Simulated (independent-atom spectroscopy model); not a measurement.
**Simulated characterisation of BaPb₂C₂O₆F₂**

Density 6.162 g/cm³ (from a DFT-relaxed cell); formula mass 710 g/mol; mass fractions Ba 19.4 %, Pb 58.4 %, C 3.4 %, O 13.5 %, F 5.4 %.

**Electron backscattering and penetration.** Simulated by single-scattering Monte Carlo in a thick homogeneous target (6000 tracks per energy, so values carry statistical noise): Dirac partial-wave elastic cross sections of free atoms and continuous slowing down by the Joy-Luo formula, without straggling or secondary electrons. Tracks are followed down to 3 % of the beam energy or 100 eV, whichever is larger.

Beam tilt 60° from the normal.

```csv
beam (keV),backscatter coefficient,mean exit energy / beam energy,depth holding 99 % of tracks (nm),median deposition depth (nm),radius holding 90 % of exits (nm)
15,0.57,0.80,900,230,510
25,0.57,0.81,2000,540,1100
30,0.58,0.81,2700,720,1500
```

**Microprobe k-ratios.** k-ratios are calculated against notional pure-element standards by Monte Carlo with 8000 tracks; absorption is included, secondary fluorescence is not, and H to Be give no line. Absorption of lines under 1 keV comes from tables that are poor there, so their k-ratios are uncertain by tens of per cent; lines near an edge of the matrix are ill-defined too.

Beam 10 keV at normal incidence, take-off angle 52.5°.

```csv
line,mass share (%),k-ratio,k / mass fraction,escaping fraction,mean depth (nm)
Ba Lα,19.4,0.171,0.88,0.95,110
Pb Mα,58.4,0.486,0.83,0.90,140
C Kα,3.4,0.0297,0.88,0.41,170
O Kα,13.5,0.102,0.75,0.45,170
F Kα,5.4,0.0375,0.70,0.47,160
```

Time and hardware: of two timed runs behind this (inputs of 13 atoms), the shorter took 0.33 s of wall time and the longer 1.1 s, on one thread of Intel Xeon at 2.6 GHz (Ice Lake). The hosts were shared, so the times are rough.
